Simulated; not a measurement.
rocksalt-structured AcSb, explained

Method: r²SCAN, scalar-relativistic; no spin polarisation; PAW, 600 eV, 10×10×10 k-mesh, Gaussian smearing of 0.05 eV; PAW files: the program's generated set soft_2.

This is a trial structure made by placing the elements on a prototype's sites, so it needn't be the stable form.

The relaxed structure (symmetry read at 0.01 Å). It takes space group Fm-3m (No. 225, cubic). Conventional cell: a = 6.806 Å, b = 6.806 Å, c = 6.806 Å, α = 90.00°, β = 90.00°, γ = 90.00°. Ac (site symmetry m-3m) is surrounded by 6 Sb at 3.40 Å. Around Sb (site symmetry m-3m) lie 6 Ac at 3.40 Å. (Neighbours are counted to 15 % beyond the shortest distance.)

Results at this level of theory:

| Item | Value |
| --- | --- |
| Volume | 39.40 Å³/atom |
| Band gap | 0.10 eV (close to the smearing width) |
| Smallest direct gap | 0.54 eV |
| Bader charges | Ac 1.80; Sb -1.80 e |
| f electrons (orthogonalised atomic orbitals) | Ac 0.38 |
| Formation energy from the elements (0 K, uncorrected) | -1.51 eV/atom |
| Bulk modulus (Birch–Murnaghan) | 51 GPa |
| Pressure derivative B0′ | 4.1 |
| Shear modulus (Hill) | 32 GPa |
| Young's modulus | 79 GPa |
| Poisson's ratio | 0.24 |
| Elastically stable | yes |

Task: Should it be a metal or an insulator?

Result: Formal charges Ac³⁺, Sb³⁻ balance and leave closed shells on every ion, so a band insulator is expected, and the gap is 0.10 eV (close to the smearing width).

Bader charges against formal ones: Ac +1.80 (+3), Sb −1.80 (−3). The cations give up 60 % of the formal charge; Bader charges stay under formal ones because the anions' density reaches into the cations' basins, the more so the higher the formal charge and the softer the anion.

Task: How stiff is it, in energy terms?

Result: B0·V0 = 51.4 GPa × 39.40 Å³ = 12.63 eV/atom sets the scale: near the minimum ΔE ≈ ½ B0 V0 x², with x = V/V0 − 1, and a pressure of 0.5 GPa squeezes the volume by about 1 %. At the ends of the curve: x = −4.0 % predicts 10.1 meV/atom and the run gives 10.8; x = +7.0 % predicts 30.9 meV/atom and the run gives 27.6. The curve is steeper than the parabola on the compressed side and flatter on the expanded side: the bulk modulus rises with pressure.

Task: Which Debye temperature follows from the elastic moduli?

Result: K = 51 GPa and G = 32 GPa (Hill). With a density of 7.349 g/cm³ (mean mass 174.4 u, 39.40 Å³/atom), K = 51.4 and G = 31.6 GPa from the unrounded constants, v_l = √((K + 4G/3)/ρ) = 3570 m/s and v_t = √(G/ρ) = 2070 m/s. The mean [(1/v_l³ + 2/v_t³)/3]^(−1/3) is 2300 m/s, and θ_D = (ħ/k_B)(6π²/V)^(1/3) v_m ≈ 200 K, with V the volume an atom.

For elements this heavy, spin–orbit coupling would shift levels and gaps; it isn't included here. Spin–orbit coupling shifts the heavy anion's p levels by more than this gap and may close it.

Wall time of the runs with 2 atoms in the input, where recorded: r2SCAN single point (6 runs), 14 to 55 s each; r2SCAN elastic-constant run, 2.7 min. They ran on 2 threads of Arm Neoverse N1. Launch command: `dft run input.yaml --threads 2 --pin off --max-ram 3072MiB --backend cpu --events-out ev --progress --plain --runs-dir out`. The times give a sense of scale, and aren't a controlled comparison. The hosts were shared with other jobs. The program was a development build.
